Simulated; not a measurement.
According to the unnamed program at the PBEsol level (PAW), ZnS in the NiAs type structure (P6_3/mmc) relaxes to a = 3.565 Å, c = 5.816 Å. Zn has 6 nearest neighbours from 2.52 Å (octahedral); S has 6 nearest neighbours from 2.52 Å (trigonal prismatic). Against the elements it lies at -0.53 eV/atom, with no fitted shifts.

The Kohn–Sham gap is 0.27 eV (indirect). The valence maximum lies on the Γ–M line, 38 % of the way from Γ and the conduction minimum at K (2 equivalent valleys). HSE06 on the same cell gives 1.49 eV. Electrons at the band edge weigh 0.20, 0.30, 0.30 mₑ (principal values). The hole mass is 0.19, 1.0, 3.8 mₑ (principal values).

The bulk modulus is 98.5 GPa. The relaxed-ion elastic constants in GPa are C11 = 142, C12 = 85.0, C13 = 63.6, C33 = 182, C44 = 1.9. Perturbation theory gives ε∞ = 10.6 (xx = yy), 11.6 (zz). Letting the ions move raises it to ε0 = 36.5 (xx = yy), 131 (zz). Born charges are Zn +2.98, S -2.98 e. The phonon dispersion is unstable, down to 46i cm⁻¹. Without the LO–TO term the highest mode at Γ lies at 292 cm^-1.

The start of the workflow was typed in or built on a structure type; neither database checked (COD, Materials Project) lists it. It is not the phase usual at ambient conditions (space group No. 186, 216). The PBEsol relaxation kept the symmetry of its start; phonons on a q-mesh show weakly imaginary modes. The references are the lowest solids computed at this level, not always the standard phases.

Potentials: the earlier of the program's two PAW sets. The files were generated under PBE; for other functionals the program regenerates the frozen cores, and for LDA and PBEsol the local potential too.
